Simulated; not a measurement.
# Cu3Au (Cu3Au type): frozen-phonon scan

Relaxed Cu3Au (Cu3Au type):

```
CELL_PARAMETERS angstrom
      7.56101     0.00000     0.00000
      3.78050     3.78050     0.00000
      3.78050     0.00000     3.78050
ATOMIC_POSITIONS crystal
  Cu 0.50000 0.50000 0.50000
  Cu 0.00000 0.50000 0.50000
  Cu 0.00000 0.50000 0.00000
  Cu 0.50000 0.50000 0.00000
  Cu 0.00000 0.00000 0.50000
  Cu 0.50000 0.00000 0.50000
  Au 0.00000 0.00000 0.00000
  Au 0.50000 0.00000 0.00000
```

A phonon eigenvector at R = (0.5, 0.5, 0.5) is frozen into this cell: atom i moves by Q times the vector below, so Q is the largest atomic displacement, in Å. The cell is held. It is one choice among 3 degenerate patterns. (q is in reciprocal vectors of the primitive cell; the cell shown is doubled to hold the pattern.)

```json
[
 {"atom": "Cu3", "x": "0.000", "y": "1.000", "z": "0.000"},
 {"atom": "Cu4", "x": "0.000", "y": "-1.000", "z": "0.000"},
 {"atom": "Cu5", "x": "0.000", "y": "0.000", "z": "1.000"},
 {"atom": "Cu6", "x": "0.000", "y": "0.000", "z": "-1.000"},
 {"atom": "Au7", "x": "-0.411", "y": "0.000", "z": "0.000"},
 {"atom": "Au8", "x": "0.411", "y": "0.000", "z": "0.000"}
]
```

Atoms not listed stay in place.

Calculation: PBE (plane waves to 420 eV, PAW, scalar-relativistic). k mesh 12×12×12 (Γ-centred), Fermi-Dirac smearing 0.05 eV. E stands for the smeared free energy. Stress and pressure are positive under compression. With partly filled bands, energies and forces of such displacements shift with the k mesh and the smearing. Cu3Au is run without spin polarisation. Cu3Au was relaxed with its symmetry unable to fall. Spin-orbit coupling is left out, though Au is heavy. The zero of ΔE is the undisplaced structure.

| Q (Å) | ΔE (meV/cell) | −dE/dQ from forces (eV/Å) | P (GPa) |
|---|---|---|---|
| -0.280 | 2634 | 22.164 | 15.5 |
| -0.233 | 1731 | 16.716 | 10.5 |
| -0.187 | 1058 | 12.276 | 6.6 |
| -0.140 | 574 | 8.586 | 3.6 |
| -0.093 | 248 | 5.434 | 1.6 |
| -0.047 | 61 | 2.631 | 0.4 |
| 0.000 | 0 | 0.000 | 0.0 |
| 0.047 | 61 | -2.631 | 0.4 |
| 0.093 | 248 | -5.434 | 1.6 |
| 0.140 | 574 | -8.586 | 3.6 |
| 0.187 | 1058 | -12.276 | 6.6 |
| 0.233 | 1731 | -16.716 | 10.5 |
| 0.280 | 2634 | -22.164 | 15.5 |

Key numbers:

- Energy at Q = 0.280 Å: 2634 meV/cell
- Space group of the distorted cell: I4/mmm (No. 139), lowered from Pm-3m
- Symmetry of the curve: even: the same for both signs
- Shape of the curve: a single well with its minimum at or next to zero displacement
- Harmonic wavenumber from the curvature (finite differences): 217 cm⁻¹
- Wavenumber by perturbation theory (DFPT, on another k mesh): 217 cm⁻¹

(For displaced atoms, the force is minus the slope of the energy, and its curvature is a force constant, which sets phonon frequencies.)
